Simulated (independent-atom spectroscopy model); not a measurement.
# X-ray reflectivity of Ga₂O₃ / WO₃ / GaN / GaAs

Simulated: specular X-ray reflectivity by Parratt recursion with Névot-Croce roughness and Henke factors; no beam divergence or background; θ is the grazing angle of incidence, not 2θ. Photon energy 8047.8 eV; layers from the top.

| layer | density (g/cm³) | thickness (nm) | roughness of its top (nm) |
| --- | --- | --- | --- |
| Ga₂O₃ | 5.49 | 53.7 | 0.38 |
| WO₃ | 6.26 | 2.62 | 0.87 |
| GaN | 5.84 | 7.22 | 0.87 |
| GaAs | 5.32 | substrate | 0.99 |

| θ (°) | log₁₀ R |
| --- | --- |
| 0.07 | 0.00 |
| 0.09 | -0.01 |
| 0.11 | -0.01 |
| 0.13 | -0.01 |
| 0.15 | -0.01 |
| 0.17 | -0.01 |
| 0.19 | -0.01 |
| 0.21 | -0.02 |
| 0.23 | -0.02 |
| 0.25 | -0.02 |
| 0.27 | -0.03 |
| 0.29 | -0.04 |
| 0.31 | -0.07 |
| 0.33 | -0.47 |
| 0.35 | -0.88 |
| 0.37 | -0.88 |
| 0.39 | -1.18 |
| 0.41 | -1.21 |
| 0.43 | -1.49 |
| 0.45 | -1.45 |
| 0.47 | -1.72 |
| 0.49 | -1.69 |
| 0.51 | -1.82 |
| 0.53 | -1.99 |
| 0.55 | -1.91 |
| 0.57 | -2.11 |
| 0.59 | -2.22 |
| 0.61 | -2.12 |
| 0.63 | -2.32 |
| 0.65 | -2.44 |
| 0.67 | -2.33 |
| 0.69 | -2.47 |
| 0.71 | -2.64 |
| 0.73 | -2.55 |
| 0.75 | -2.62 |
| 0.77 | -2.77 |
| 0.79 | -2.76 |
| 0.81 | -2.79 |
| 0.83 | -2.88 |
| 0.85 | -2.91 |
| 0.87 | -2.97 |
| 0.89 | -3.03 |
| 0.91 | -3.02 |
| 0.93 | -3.09 |
| 0.95 | -3.21 |
| 0.97 | -3.17 |
| 0.99 | -3.17 |
| 1.01 | -3.33 |
| 1.03 | -3.36 |
| 1.05 | -3.28 |

The reflectivity stays below one half from 0.33° on. Away from its ends the grid shows 8 minima deeper than 0.02 in log₁₀ R, and log₁₀ R is -3.3 at 1.05°. Above the critical angle this step would barely resolve the fastest fringes.
